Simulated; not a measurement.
The relaxed structure here is a generated cell of GeSe: the first start was made by placing the elements on the sites of a structure type, and the end was not matched to a known phase here, so it may be hypothetical. Known forms of GeSe include space group No. 62.

One stationary structure of GeSe. Space group Cmmm (No. 65). Method: PBEsol (plane waves to 420 eV, PAW, scalar-relativistic).

```cif
data_Ge4Se4
_chemical_formula_sum 'Ge4 Se4'
_space_group_name_H-M_alt 'Cmmm'
_space_group_IT_number 65
_space_group_name_Hall '-C 2 2'
_cell_length_a 6.97654
_cell_length_b 7.18951
_cell_length_c 3.38269
_cell_angle_alpha 90.000
_cell_angle_beta 90.000
_cell_angle_gamma 90.000
loop_
_space_group_symop_operation_xyz
  'x, y, z'
  '-x, -y, -z'
  '-x, -y, z'
  'x, y, -z'
  'x, -y, -z'
  '-x, y, z'
  '-x, y, -z'
  'x, -y, z'
  'x+1/2, y+1/2, z'
  '-x+1/2, -y+1/2, -z'
  '-x+1/2, -y+1/2, z'
  'x+1/2, y+1/2, -z'
  'x+1/2, -y+1/2, -z'
  '-x+1/2, y+1/2, z'
  '-x+1/2, y+1/2, -z'
  'x+1/2, -y+1/2, z'
loop_
_atom_site_label
_atom_site_type_symbol
_atom_site_symmetry_multiplicity
_atom_site_Wyckoff_symbol
_atom_site_fract_x
_atom_site_fract_y
_atom_site_fract_z
_atom_site_occupancy
Ge1 Ge 4 h 0.28766 0.50000 0.50000 1
Se1 Se 4 i 0.00000 0.22700 0.00000 1
```
(The calculation used a cell of 4 atoms; values per cell refer to that cell.)

```json
{
 "volume_per_atom": "21.21 Å³",
 "band_gap": "zero (metallic)",
 "Density of states at the Fermi level": "about 0.49 states/eV/atom (0.05 eV Fermi–Dirac broadening, 9×9×14 k-mesh)",
 "shortest_distances": "Ge–Se 2.78 Å; Ge–Ge 2.96 Å; Se–Se 3.26 Å",
 "k-mesh": "9×9×14"
}
```

Band energies at high-symmetry points (eV from the Fermi level; labels of this space group; no spin-orbit coupling), from −5 eV up to 3.0 eV:

| point | energies |
|---|---|
| Γ | -2.28 -1.85 -1.57 0.36 2.93 |
| Y | -1.07 -0.83 -0.81 -0.54 -0.21 0.08 0.30 0.61 2.81 |
| C0 | -1.10 -0.83 -0.81 -0.56 -0.21 0.07 0.33 0.63 2.82 |
| Σ0 | -1.10 -0.83 -0.81 -0.56 -0.21 0.07 0.33 0.63 2.82 |
| Z | -4.01 -3.61 -3.28 -2.50 -1.57 -1.11 -0.53 -0.13 0.35 0.78 2.80 |
| A0 | -4.39 0.06 0.11 |
| E0 | -4.39 0.06 0.11 |
| T | -4.40 0.08 0.11 |

No spin polarisation in the result.

The run could not lower the symmetry of its start; a shaken copy of this end point relaxes with PBEsol to Pnnm (No. 58), 0.30 eV/atom lower.
